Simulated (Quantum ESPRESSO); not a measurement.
Field gradients of RbCaBr₃ from the PAW reconstruction of the field gradient on a scalar-relativistic PBE ground state (a modified build of Quantum ESPRESSO, JTH datasets), 20 Ha, k-mesh 4×4×4 through Γ:

```xyz
5
Lattice="4.0600 -4.0619 0.0000 4.0600 4.0619 0.0000 -0.0088 0.0000 5.7404" Properties=species:S:1:pos:R:3 pbc="T T T"
Rb     8.0980     0.0000     5.7295
Ca     4.0164     0.0000     2.7727
Br     6.0617     2.0426     2.7888
Br     6.0617    -2.0426     2.7888
Br     4.1139     0.0000     5.6483
```
Geometry: a computed entry of the Materials Project; it was not checked against measured cells. It is RbCaBr3 in Cm; whether this form has been observed was not checked. Stability against distortions was not tested.

Vzz is the sum of three terms, each taken along its main axis: the smooth valence density, the ions (nucleus and frozen core) with the augmentation charges of all other spheres, and the all-electron minus smooth density in the atom's own sphere. The split hangs on the datasets.  Cores are frozen. Against all-electron runs on small test molecules, this scheme's |Vzz| missed by −5 % on Br.

| site | smooth valence density | ions and other spheres | own sphere | Vzz (a.u.) |
|---|---|---|---|---|
| Br1 (atoms 3, 4) | -0.180 | 0.202 | ? | ? |
| Br2 (atom 5) | -0.179 | 0.202 | ? | ? |

**Question.** Complete the blanks.

**Answer.** 
- Br1 (atoms 3, 4), own sphere: 0.922
- Br1 (atoms 3, 4), Vzz (a.u.): 0.945
- Br2 (atom 5), own sphere: 0.923
- Br2 (atom 5), Vzz (a.u.): 0.945
